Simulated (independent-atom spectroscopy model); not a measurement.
## Angle-resolved photoemission from 1.6 nm Si on GaAs

Calculated: angle-resolved photoelectron peak ratio of a uniform film on a substrate, with effective attenuation lengths from TPP-2M inelastic mean free paths (nominal band gaps) corrected for elastic scattering by the single-scattering albedo, Dirac-Hartree-Slater cross sections, magic-angle geometry in the dipole approximation. Angles are from the surface normal. Film Si (2.1 g/cm³) on GaAs (5.32 g/cm³), photon energy 5414.7 eV, peaks Si 1s (film) and As 2p3/2 (substrate).

Attenuation lengths: 6.61 nm for the film peak in the film, 7.43 nm for the substrate peak in the film and 6.23 nm in the substrate.

The ratio is R = R∞·[1 − exp(−d/(L_f cos θ))]/exp(−d/(L_s cos θ)), with L_f and L_s the first two lengths and R∞ = 1.945 the ratio of the bulk signals, which holds the third.

| emission angle (°) | film/substrate ratio |
| --- | --- |
| 0 | 0.518 |
| 10 | 0.527 |
| 20 | 0.555 |
| 30 | 0.608 |
| 40 | 0.697 |
| 45 | 0.764 |
| 50 | 0.852 |
| 55 | 0.974 |
